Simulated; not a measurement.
Q: Sc (dhcp (α-La type), P6_3/mmc) is relaxed with DFT-PBEsol with PAW potentials. What lattice parameters of the conventional cell result?

A: a = 3.242 Å, c = 10.361 Å.

The start of the workflow was typed in or built on a structure type. Its sites differ from those of the usual phase in this space group: another stacking or structure type. The cell was relaxed with PBEsol under the symmetry of its start; of distortions, only those at the zone centre were tested. No spin polarisation was allowed. Axis ratios of metals converge slowly with the k-mesh, so a and c are less sure than the volume.

Potentials: the earlier of the program's two PAW sets. The files were generated under PBE; for other functionals the program regenerates the frozen cores, and for LDA and PBEsol the local potential too.
